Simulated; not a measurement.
C:
```cif
data_C12
_chemical_formula_sum 'C12'
_space_group_name_H-M_alt 'P 1'
_space_group_IT_number 1
_cell_length_a 2.50771
_cell_length_b 2.50771
_cell_length_c 12.36809
_cell_angle_alpha 90.000
_cell_angle_beta 90.000
_cell_angle_gamma 120.000
loop_
_space_group_symop_operation_xyz
  'x, y, z'
loop_
_atom_site_label
_atom_site_type_symbol
_atom_site_fract_x
_atom_site_fract_y
_atom_site_fract_z
_atom_site_occupancy
C1 C 0.66667 0.33333 0.35492 1
C2 C 0.33333 0.66667 0.64508 1
C3 C 0.33333 0.66667 0.85492 1
C4 C 0.66667 0.33333 0.14508 1
C5 C 0.66667 0.33333 0.02077 1
C6 C 0.33333 0.66667 0.97923 1
C7 C 0.33333 0.66667 0.52077 1
C8 C 0.66667 0.33333 0.47923 1
C9 C 0.00000 0.00000 0.68686 1
C10 C 0.00000 0.00000 0.31314 1
C11 C 0.00000 0.00000 0.18686 1
C12 C 0.00000 0.00000 0.81314 1
```

Relaxed with PBEsol.

Question: Give the optical modes at the zone centre with their infrared activity from DFPT, the unnamed program at the PBEsol level (PAW).

Answer: Transverse frequencies, without the LO–TO term; a row sums one degenerate level.

```tsv
ω (cm⁻¹)	degeneracy	IR ((D/Å)²/amu)	activity	symmetry
287	2	0.00	IR-inactive	E2u
297	2	0.00	IR-inactive	E2g
470	2	0.00	IR-inactive	E1g
484	2	0.00	IR-inactive	E1u
486	1	0.00	IR-inactive	B1g
492	1	0.00	IR-inactive	B2u
536	2	0.00	IR-inactive	E2u
874	1	0.00	IR-inactive	A2u
879	1	0.00	IR-inactive	A1g
1058	1	0.00	IR-inactive	B2u
1211	2	0.00	IR-inactive	E2g
1224	2	0.01	IR-inactive	E1u
1237	2	0.00	IR-inactive	E1g
1246	1	0.00	IR-inactive	B1g
1276	1	0.00	IR-inactive	A1g
1277	2	0.00	IR-inactive	E2g
1278	2	0.00	IR-inactive	E2u
1294	1	0.00	IR-inactive	B2u
1297	1	0.00	IR-inactive	A2u
1306	2	0.00	IR-inactive	E1g
1308	1	0.00	IR-inactive	A1g
1317	1	0.00	IR-inactive	B1g
```

Space group P6_3/mmc. The workflow started from a Materials Project entry (that database holds measured and hypothetical structures alike). Its sites differ from those of the usual phase in this space group: another stacking or structure type. The cell was relaxed with PBEsol under the symmetry of its start; phonons on a q-mesh show no instability.

Potentials: the earlier of the program's two PAW sets. The files were generated under PBE; for other functionals the program regenerates the frozen cores, and for LDA and PBEsol the local potential too.
